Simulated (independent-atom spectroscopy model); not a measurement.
X-ray reflectivity of InSb / Al₂O₃

Model calculation of the specular X-ray reflectivity by Parratt recursion with Névot-Croce roughness and Henke factors; no beam divergence or background; θ is the grazing angle of incidence, not 2θ. Photon energy 8047.8 eV; layers from the top.

```
layer  density (g/cm³)  thickness (nm)  roughness of its top (nm)
 InSb             5.15            25.3                       0.66
Al₂O₃             3.95       substrate                       0.82
```

(θ (°), log₁₀ R): (0.090, -0.03), (0.130, -0.04), (0.170, -0.06), (0.210, -0.09), (0.250, -0.13), (0.290, -0.29), (0.330, -0.73), (0.370, -1.23), (0.410, -1.38), (0.450, -1.73), (0.490, -1.99), (0.530, -2.03), (0.570, -2.22), (0.610, -2.51), (0.650, -2.59), (0.690, -2.62), (0.730, -2.80), (0.770, -3.05), (0.810, -3.10), (0.850, -3.11), (0.890, -3.27), (0.930, -3.50), (0.970, -3.55), (1.010, -3.55), (1.050, -3.68), (1.090, -3.89), (1.130, -3.98), (1.170, -3.97), (1.210, -4.06), (1.250, -4.26), (1.290, -4.38), (1.330, -4.37), (1.370, -4.44), (1.410, -4.61), (1.450, -4.76), (1.490, -4.78), (1.530, -4.81), (1.570, -4.96), (1.610, -5.12), (1.650, -5.17)

The reflectivity stays below one half from 0.33° on. Away from its ends the grid shows no minima deeper than 0.02 in log₁₀ R, and log₁₀ R is -5.2 at 1.65°.
